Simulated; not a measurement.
Level of theory: DFT PBE, scalar-relativistic, plane waves, PAW. Cutoff 420 eV, Γ-centred meshes of about 0.25 Å⁻¹ or finer for metals and 0.3 Å⁻¹ for insulators (2π included), Gaussian smearing. No spin polarisation.

A search over trial structures of MgS₃ gave this relaxed cell.

```xyz
4
Lattice="3.6359 -3.2685 -0.0009 3.6359 3.2685 -0.0009 -2.0389 0.0000 3.4433" Properties=species:S:1:pos:R:3 pbc="T T T"
Mg    3.1432    0.0000    2.2186
S     1.1296    0.0000    0.3688
S     3.5178   -1.6340    0.0307
S     3.5178    1.6340    0.0307
```

Wave vectors count in units of this cell's reciprocal vectors.

Task: Is this structure dynamically stable, and if not, what does it turn into?

Result: No. The phonons on a 2×2×2 q mesh of the computed 4-atom cell go imaginary, to 67i cm⁻¹ at q = (-0.50, -0.50, 0.00). With atoms moved at random and symmetry off, it falls by 26 meV/atom into Pc (No. 7). Conventional cell: a = 4.095 Å, b = 6.429 Å, c = 7.528 Å, β = 120.7°. Mg has 6 S at 2.49–2.72 Å; S on its first site is surrounded by 2 S at 2.05–2.13 Å and 1 Mg at 2.72 Å; S on its second site is surrounded by 1 S at 2.05 Å and 2 Mg at 2.49–2.60 Å; S on its third site is surrounded by 1 S at 2.13 Å and 3 Mg at 2.66–2.68 Å.

```
Mg S
1.0
     4.09466    0.00000    0.00000
     0.00000    6.42945    0.00000
    -3.84888    0.00000    6.46994
Mg S
2 6
Direct
  0.39088 0.69197 0.43098
  0.39088 0.30803 0.93098
  0.93554 0.77972 0.82768
  0.93554 0.22028 0.32768
  0.90085 0.92674 0.42468
  0.00256 0.54849 0.04567
  0.00256 0.45151 0.54567
  0.90085 0.07326 0.92468
```

Wall time of the runs, where recorded: PBE cell relaxation (2 runs, 4 to 8 atoms), 33 to 81 s each on 1 to 4 threads; PBE phonon run, 13 min on 3 threads. They ran on Intel Xeon at 2.5 GHz (Skylake/Cascade Lake). Launch command of the longest: `dft run input.yaml --threads 3 --pin off --max-ram 7680MiB --backend cpu --events-out ev --progress --plain --runs-dir out`. This isn't a like-for-like benchmark. The hosts were shared, so the times are rough. The program was a development build.
